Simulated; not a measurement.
The relaxed structure here is a generated cell of NbP: the first start was made by a random draw of sites in a space group, and the end was not matched to a known phase here, so it may be hypothetical.

One stationary structure of NbP. The numbers are results of PBE (plane waves to 420 eV, PAW, scalar-relativistic), not measurements.

```
CELL_PARAMETERS angstrom
      4.89058     0.00000     0.00000
      0.00000     4.89058     0.00000
      0.00000     0.00000     4.89058
ATOMIC_POSITIONS crystal
  Nb 0.50000 0.00000 0.00000
  Nb 0.00000 0.50000 0.00000
  Nb 0.00000 0.00000 0.50000
  P  0.00000 0.50000 0.50000
  P  0.50000 0.00000 0.50000
  P  0.50000 0.50000 0.00000
```

Find the space group and the Wyckoff positions (tolerance 0.01 Å).

Space group Pm-3m (No. 221); a = b = c = 4.891 Å, α = β = γ = 90.00°

```tsv
atom	site	symmetry	x	y	z
Nb	3d	4/mm.m	0.0000	0.0000	0.5000
P	3c	4/mm.m	0.0000	0.5000	0.5000
```

This is the AFLOW prototype AB_cP6_221_c_d (as in NbO).

Give the shortest distances between elements (the closest pairs, up to four, under 3.6 Å).

Nb–P 2.45 Å; Nb–Nb 3.46 Å; P–P 3.46 Å.

```yaml
volume_per_atom: 19.50 Å³
band_gap: zero (metallic)
Density of states at the Fermi level: about 1.6 states/eV/atom (0.05 eV Fermi–Dirac broadening, 10×10×10 k-mesh)
```

No spin polarisation in the result. A magnetic state may lie lower.

The run could not lose the symmetry of its start: the end is stationary, and may be a saddle point rather than a minimum.

All atoms sit on sites fixed by symmetry, so only the cell could relax.
